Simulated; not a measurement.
Relaxed HfO₂ (rutile):

```xyz
6
Lattice="4.7889 0.0000 0.0000 0.0000 4.7889 0.0000 0.0000 0.0000 3.1858" Properties=species:S:1:pos:R:3 pbc="T T T"
Hf     0.0000     0.0000     0.0000
Hf     2.3945     2.3945     1.5929
O      0.9344     3.8546     1.5929
O      3.8546     0.9344     1.5929
O      3.3288     3.3288     0.0000
O      1.4601     1.4601     0.0000
```

A phonon eigenvector at Γ is frozen into this cell: atom i moves by Q times the vector below, so Q is the largest atomic displacement, in Å. The cell is held. It is one choice among 2 degenerate patterns.

| atom | x | y | z |
|---|---|---|---|
| O3 | 0.000 | 0.000 | 0.034 |
| O4 | 0.000 | 0.000 | -0.034 |
| O5 | 0.000 | 0.000 | -1.000 |
| O6 | 0.000 | 0.000 | 1.000 |

Atoms not listed stay in place.

Method: LDA (plane waves to 420 eV, PAW, scalar-relativistic). k mesh 7×7×10 (Γ-centred), Fermi-Dirac smearing 0.05 eV. Energies are smeared free energies. HfO2 is run without spin polarisation. HfO2 was relaxed with its symmetry unable to fall. Spin-orbit coupling is left out, though Hf is heavy. This structure of HfO2 comes from the Materials Project and wasn't matched to a measured cell, so whether it has been observed is unchecked; the measured ambient cells at hand have space group No. 14 or 225. The zero of ΔE is the undisplaced structure.

Give the computed ΔE (eV/cell) and −dE/dQ from forces (eV/Å) at Q (Å) = -0.280, -0.233, -0.140, -0.047, 0.047, 0.140, 0.233, 0.280.


```csv
Q (Å),ΔE (eV/cell),−dE/dQ from forces (eV/Å)
-0.280,1.214,9.197
-0.233,0.827,7.400
-0.140,0.289,4.201
-0.047,0.032,1.360
0.047,0.032,-1.360
0.140,0.289,-4.201
0.233,0.827,-7.400
0.280,1.214,-9.197
```

(For displaced atoms, the force is minus the slope of the energy, and its curvature is a force constant, which sets phonon frequencies.)
